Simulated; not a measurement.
An elastic tensor (GPa, Voigt order, standard axes) from DFT-PBE with PAW potentials:

```
 179  99.2  99.2   0.0   0.0   0.0
99.2   179  99.2   0.0   0.0   0.0
99.2  99.2   179   0.0   0.0   0.0
 0.0   0.0   0.0  47.2   0.0   0.0
 0.0   0.0   0.0   0.0  47.2   0.0
 0.0   0.0   0.0   0.0   0.0  47.2
```

Task: Pick the material that matches.
A. Mg2Ge, anti-fluorite
B. AlN, rock salt
C. CdO, rock salt
D. ZrC, rock salt

Result: C, CdO, rock salt

Space group Fm-3m (rock salt). The cell was relaxed with PBE under the symmetry of its start; of distortions, only those at the zone centre were tested. As this level gives no gap, shear constants depend on the k-mesh and smearing (Fermi–Dirac, 0.1 eV here).

Potentials: the later of the program's two PAW sets.
